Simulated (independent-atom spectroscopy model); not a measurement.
## X-ray reflectivity of Ta / GaN / Si

Simulated: specular X-ray reflectivity by Parratt recursion with Névot-Croce roughness and Henke factors; no beam divergence or background; θ is the grazing angle of incidence, not 2θ. Photon energy 17479.3 eV; layers from the top.

```csv
layer,density (g/cm³),thickness (nm),roughness of its top (nm)
Ta,15.89,52,0.35
GaN,5.93,4.88,0.9
Si,2.33,substrate,0.38
```

| θ (°) | log₁₀ R |
| --- | --- |
| 0.06 | -0.02 |
| 0.07 | -0.02 |
| 0.08 | -0.03 |
| 0.09 | -0.03 |
| 0.1 | -0.04 |
| 0.11 | -0.04 |
| 0.12 | -0.05 |
| 0.13 | -0.05 |
| 0.14 | -0.06 |
| 0.15 | -0.06 |
| 0.16 | -0.07 |
| 0.17 | -0.08 |
| 0.18 | -0.09 |
| 0.19 | -0.10 |
| 0.2 | -0.12 |
| 0.21 | -0.15 |
| 0.22 | -0.18 |
| 0.23 | -0.25 |
| 0.24 | -0.40 |
| 0.25 | -0.59 |
| 0.26 | -0.76 |
| 0.27 | -0.91 |
| 0.28 | -1.04 |
| 0.29 | -1.16 |
| 0.3 | -1.22 |
| 0.31 | -1.40 |
| 0.32 | -1.38 |
| 0.33 | -1.53 |
| 0.34 | -1.64 |
| 0.35 | -1.58 |
| 0.36 | -1.80 |
| 0.37 | -1.84 |
| 0.38 | -1.75 |
| 0.39 | -2.01 |
| 0.4 | -2.03 |
| 0.41 | -1.90 |
| 0.42 | -2.17 |
| 0.43 | -2.25 |
| 0.44 | -2.06 |
| 0.45 | -2.26 |
| 0.46 | -2.46 |
| 0.47 | -2.23 |
| 0.48 | -2.34 |
| 0.49 | -2.63 |
| 0.5 | -2.43 |
| 0.51 | -2.42 |
| 0.52 | -2.71 |
| 0.53 | -2.65 |
| 0.54 | -2.55 |
| 0.55 | -2.74 |
| 0.56 | -2.83 |
| 0.57 | -2.71 |
| 0.58 | -2.80 |
| 0.59 | -2.93 |
| 0.6 | -2.88 |
| 0.61 | -2.91 |
| 0.62 | -3.00 |
| 0.63 | -3.01 |
| 0.64 | -3.04 |
| 0.65 | -3.11 |

The reflectivity stays below one half from 0.24° on. Away from its ends the grid shows 9 minima deeper than 0.02 in log₁₀ R, and log₁₀ R is -3.1 at 0.65°. Above the critical angle this step would barely resolve the fastest fringes.
